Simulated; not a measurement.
BeH2 and its competing phases

Level of theory: DFT PBE, scalar-relativistic, plane waves, PAW. All cells share a 420 eV cutoff and Γ-centred k meshes spaced at most about 0.3 Å⁻¹ (about 0.25 or finer for metals, 2π included). No spin polarisation.

Energies over the elements count from the elements' standard structures at the same level (H₂ as a molecule), with no fitted energy shifts.

Temperature and zero-point effects are left out. No dispersion correction is applied, so the spacing and binding between layers, chains or molecules are poorly described (I4/mmm), and this can change margins and order among such cells. With hydrogen, zero-point motion can shift formation energies by some tens of meV/atom.

The competitors are the elements and 1 reference phase of this chemical system (from databases or known types: BeH2), relaxed at the same level; other known phases may be missing.

The candidate was reached from: AlTc2 type (I4/mmm).

Space group I4/mmm (No. 139). a = 2.116 Å, b = 2.116 Å, c = 8.000 Å, α = 90.00°, β = 90.00°, γ = 90.00°
| atom | site | symmetry | x | y | z |
| --- | --- | --- | --- | --- | --- |
| Be | 2a | 4/mmm | 0.0000 | 0.0000 | 0.0000 |
| H | 4e | 4mm | 0.5000 | 0.5000 | 0.1251 |

Problem. Where does it stand against these competitors?

Solution. Not the lowest form: another structure of the same formula lies lower. Its formation energy is 0.664 eV/atom. The lowest competing phase at this composition is this:

```json
{"phase": "BeH2", "space group": "Ibam (No. 72)", "source": "Materials Project", "share of atoms": "1.0000", "ΔE_f (eV/atom)": "-0.053"}
```

The candidate lies 0.72 eV/atom above this phase. The candidate matches no cell in the subsets of the Crystallography Open Database and the Materials Project at hand. A phase this far over the hull is unlikely to be made.
